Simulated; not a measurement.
Mg2Si (antifluorite type, space group Fm-3m)

```
CELL_PARAMETERS angstrom
      0.00000     3.16894     3.16894
      3.16894     0.00000     3.16894
      3.16894     3.16894     0.00000
ATOMIC_POSITIONS crystal
  Si 0.00000 0.00000 0.00000
  Mg 0.25000 0.25000 0.25000
  Mg 0.75000 0.75000 0.75000
```

The slice is a {110} plane (indices of the conventional cell) through the point (0.750, 0.750, 0.750) (fractional), spanned by u = [100] and v = [1 -1 -1] in vectors of this cell: u (4.48 Å) and v (6.34 Å, at 90° to u). It covers one period; positions are fractions (u, v).

The numbers are results of r2SCAN (plane waves to 500 eV, PAW, scalar-relativistic), not measurements. k mesh 9×9×9. Near the nuclei the fields are pseudised (PAW); where an atom keeps semicore shells as valence, they peak there. Mg2Si was relaxed with its symmetry unable to fall.

Task: Around which element is the density of the highest valence band (whole band, smooth part) largest on this plane?

Result: Si. Mean over a disc round each atom, of radius 0.45 times the shortest bond: Si 0.073, Mg 0.015 e/Å³.

Task: What is the ELF at the density minimum of the shortest Si–Mg line in this plane (2.74 Å)?

Result: 0.2.

Task: The ELF has a maximum in the middle third of the Si–Mg line. Where, and how high?

Result: 0.83, 1.2 Å from Si.

Task: Sketch the electrostatic potential energy of an electron, from the cell's mean on this plane as a map.

Result: 
```
|xxxxxxxx11557777777777775511xxxxxx|
|xxxxxxxx33555533111133555533xxxxxx|
|xxxxxx22444400xxxxxxxx00444422xxxx|
|001133555500xxxxxxxxxxxx0055553311|
|5555666644xxxxxxxxxxxxxxxx44666655|
|6666777744xxxxxxxxxxxxxxxx44777766|
|5555666644xxxxxxxxxxxxxxxx44666655|
|001133555500xxxxxxxxxxxx0055553311|
|xxxxxx22444400xxxxxxxx00444422xxxx|
|xxxxxxxx33555533111133555533xxxxxx|
|xxxxxxxx11557777777777775511xxxxxx|
|xxxxxxxx00558899999999885500xxxxxx|
|xxxxxxxx11558899999999885511xxxxxx|
|xxxxxxxx33668899999999886633xxxxxx|
|xxxxxx225577889999999988775522xxxx|
|0011335577889999999999998877553311|
|5555667788999999999999999988776655|
|6666778888999999999999999988887766|
|5555667788999999999999999988776655|
|0011335577889999999999998877553311|
|xxxxxx225577889999999988775522xxxx|
|xxxxxxxx33668899999999886633xxxxxx|
|xxxxxxxx11558899999999885511xxxxxx|
|xxxxxxxx00558899999999885500xxxxxx|
```
Scale: ten equal steps from -1.00 (start of '0') to 7.75 (end of '9'), in the order '0123456789'. Values: electrostatic potential energy of an electron, from the cell's mean, in eV. The map has 17 points along u (two characters each, u = 0 at the left) and 24 along v (v = 0 in the bottom row). Points within 1 Å of a nucleus are blanked (x), as the pseudised field means little there. Values under -1 eV are set to -1. The zero, the cell's mean, hangs on the PAW cores.
